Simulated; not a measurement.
Rb$_{2}$S:
```yaml
crystal:
  lattice:
    - [0.00000, 3.91625, 3.91625]
    - [3.91625, 0.00000, 3.91625]
    - [3.91625, 3.91625, 0.00000]
  atoms:
    - { symbol: Rb, position: [0.75000, 0.75000, 0.75000] }
    - { symbol: Rb, position: [0.25000, 0.25000, 0.25000] }
    - { symbol: S, position: [0.00000, 0.00000, 0.00000] }
```

Relaxed with PBE. Special points in fractions of this cell's reciprocal vectors: Γ (0.000, 0.000, 0.000); X (0.500, 0.000, 0.500); U (0.625, 0.250, 0.625); K (0.375, 0.375, 0.750); L (0.500, 0.500, 0.500); W (0.500, 0.250, 0.750).

**Question.** List the band energies nearest the valence-band maximum at these points for the unnamed program at the PBE level (PAW).

**Answer.** In eV from the valence-band maximum; about four levels below and three above (degenerate sets whole), none deeper than 8.9 eV; points with the same levels are listed once.

```json
[
 {"k": "Γ", "below": "-0.34 -0.34 -0.34", "above": "1.96 4.70 4.70"},
 {"k": "X", "below": "-0.74 0.00 0.00", "above": "3.24 4.72 5.64"},
 {"k": "U", "below": "-0.54 -0.16 -0.04", "above": "3.37 4.86 5.51"},
 {"k": "L", "below": "-0.49 -0.15 -0.15", "above": "4.08 4.63 5.32 5.32"},
 {"k": "W", "below": "-0.36 -0.36 -0.01", "above": "3.37 5.06 5.06"}
]
```

Space group Fm-3m (anti-fluorite). The workflow started from a Materials Project entry (that database holds measured and hypothetical structures alike); the Crystallography Open Database files this formula in space group No. 225, but the cells were not matched. Its standing as an ambient phase is unchecked. The cell was relaxed with PBE under the symmetry of its start; its stability against distortions is not shown here. Scalar-relativistic: spin–orbit coupling is off unless named, which matters more the heavier the elements.

Potentials: the later of the program's two PAW sets.
